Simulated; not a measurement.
SrTe (rock salt, space group No. 225) at seven volumes, the unnamed program at the PBE level (PAW), scaled uniformly. One row is withheld.

```tsv
V (Å³/atom)	P (GPa)
34.498	3.72
35.635	2.28
36.772	1.05
37.910	0.00
39.047	-0.90
40.184	?
41.321	-2.33
```

Q: Fit the shown pressures and predict the withheld one.

A: P = (3/2)B₀(x^(7/2) − x^(5/2))[1 + (3/4)(B′ − 4)(x − 1)] with x = (V₀/V)^(2/3). Least squares on the six rows gives V₀ = 37.909 Å³/atom, B₀ = 32.4 GPa, B′ = 4.19. At V = 40.184, x = 0.9619 and P = -1.67 GPa. The run itself gave -1.67 GPa.

Space group Fm-3m (rock salt). Symmetry was held in the PBE relaxation. Spin–orbit coupling is left out wherever it is not named.

Potentials: the later of the program's two PAW sets.
